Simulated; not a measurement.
BaO (rock salt, Fm-3m) at seven volumes, plane-wave PAW HSE06, scaled uniformly. One row is withheld.

```
V (Å³/atom)  P (GPa)  gap on the k-mesh (eV)
-----------  -------  ----------------------
19.249          8.83                    2.92
19.884          5.38                    3.06
20.519          2.47                    3.19
21.153          0.00                    3.30
21.788         -2.08                    3.39
22.422         -3.84                    3.47
23.057             ?                       ?
```

Task: Fit the shown pressures and predict the withheld one.

Result: P = (3/2)B₀(x^(7/2) − x^(5/2))[1 + (3/4)(B′ − 4)(x − 1)] with x = (V₀/V)^(2/3). Least squares on the six rows gives V₀ = 21.155 Å³/atom, B₀ = 75.4 GPa, B′ = 4.56. At V = 23.057, x = 0.9442 and P = -5.34 GPa. The run itself gave -5.33 GPa.

Task: Do the same for the gap.

Result: A parabola in y = ln(V/V₀) gives E_g = 3.30 + (3.4)y + (-7)y² eV; at y = 0.0861 that is 3.54 eV. The run gave 3.55 eV.

The HSE06 relaxation kept the symmetry of its start. Scalar-relativistic: spin–orbit coupling is off unless named, which matters more the heavier the elements.

Potentials: the later of the program's two PAW sets.
